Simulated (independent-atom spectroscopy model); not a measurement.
## X-ray reflectivity of ZrN / Co / CeO₂ / SiO₂

Calculated: specular X-ray reflectivity by Parratt recursion with Névot-Croce roughness and Henke factors; no beam divergence or background; θ is the grazing angle of incidence, not 2θ. Photon energy 8047.8 eV; layers from the top.

```
layer  density (g/cm³)  thickness (nm)  roughness of its top (nm)
  ZrN             6.33            13.5                       0.62
   Co             8.89            12.5                       0.56
 CeO₂             6.62            2.38                       0.65
 SiO₂              2.2       substrate                       0.65
```

```
θ (°)  log₁₀ R
 0.08    -0.01
 0.11    -0.01
 0.14    -0.02
 0.17    -0.02
  0.2    -0.03
 0.23    -0.04
 0.26    -0.05
 0.29    -0.07
 0.32    -0.10
 0.35    -0.19
 0.38    -0.58
 0.41    -2.05
 0.44    -0.97
 0.47    -1.19
  0.5    -1.58
 0.53    -1.49
 0.56    -1.62
 0.59    -2.28
 0.62    -3.26
 0.65    -2.24
 0.68    -2.14
 0.71    -2.35
 0.74    -2.55
 0.77    -2.45
  0.8    -2.42
 0.83    -2.63
 0.86    -3.16
 0.89    -3.71
 0.92    -3.34
 0.95    -3.23
 0.98    -3.29
 1.01    -3.26
 1.04    -3.12
 1.07    -3.10
  1.1    -3.27
 1.13    -3.66
 1.16    -4.07
 1.19    -3.95
 1.22    -3.92
 1.25    -4.24
```

The reflectivity stays below one half from 0.38° on. Away from its ends the grid shows 7 minima deeper than 0.02 in log₁₀ R, and log₁₀ R is -4.2 at 1.25°.
